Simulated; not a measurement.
The relaxed structure here is a generated cell of InP: the first start was made by placing the elements on the sites of a structure type, and the end was not matched to a known phase here, so it may be hypothetical. Known forms of InP include space group No. 216.

One stationary structure of InP. Space group P4/mmm (No. 123). Method: PBEsol (plane waves to 420 eV, PAW, scalar-relativistic).

```xyz
4
Lattice="3.6802 0.0000 0.0000 0.0000 3.6802 0.0000 0.0000 0.0000 6.6460" Properties=species:S:1:pos:R:3 pbc="T T T"
In     0.0000     0.0000     1.9040
In     0.0000     0.0000     4.7420
P      1.8401     1.8401     1.0843
P      1.8401     1.8401     5.5617
```

* **Volume per atom**: 22.50 Å³
* **Band gap**: no gap (metallic)
* **Density of states at the Fermi level**: about 0.27 states/eV/atom (0.05 eV Fermi–Dirac broadening, 13×13×7 k-mesh)
* **Shortest distances**: P–P 2.17 Å; In–P 2.73 Å; In–In 2.84 Å
* **k-mesh**: 13×13×7

Band energies at high-symmetry points (eV from the Fermi level; labels of this space group; no spin-orbit coupling), from −5 eV up to 1.4 eV:

```tsv
point	energies
Γ	-2.37 -2.37 -0.68 -0.48 -0.24 -0.24 0.54
X	-4.64 -2.75 -1.14 1.28
M	-4.65 -3.18 -3.18 -3.11 -1.84 0.09
Z	-3.77 -2.22 -2.22 -0.58 -0.58 -0.36
R	-3.91 -1.12 -0.39 0.64 1.21
A	-4.99 -4.99 -4.15 -3.77 -3.77 -3.38 -2.66
```

No spin polarisation in the result.

The run could not lose the symmetry of its start: the end is stationary, and may be a saddle point rather than a minimum.

It was reached from a disturbed copy of a P4/nmm (No. 129) cell, against which it lies -0.16 eV/atom.
